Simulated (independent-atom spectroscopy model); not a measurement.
## Li₄TiFe₃O₈: electron backscattering and penetration

Material: Li₄TiFe₃O₈, density 4.055 g/cm³ (from a DFT-relaxed cell). Monte Carlo simulation with 6000 electron tracks, free-atom Dirac elastic cross sections and the Joy-Luo stopping power; no straggling, secondaries or channelling.

Beam tilt 45° from the normal.

| beam (keV) | backscatter coefficient | mean exit energy / beam energy | depth holding 99 % of tracks (nm) | median deposition depth (nm) | radius holding 90 % of exits (nm) |
| --- | --- | --- | --- | --- | --- |
| 3 | 0.29 | 0.66 | 87 | 25 | 57 |
| 5 | 0.29 | 0.67 | 190 | 58 | 130 |
| 10 | 0.30 | 0.67 | 620 | 190 | 430 |

Run: 0.53 s of CPU time on 1 thread of Intel(R) Xeon(R) Processor @ 2.60GHz (shared host), peak memory 0.87 GiB.
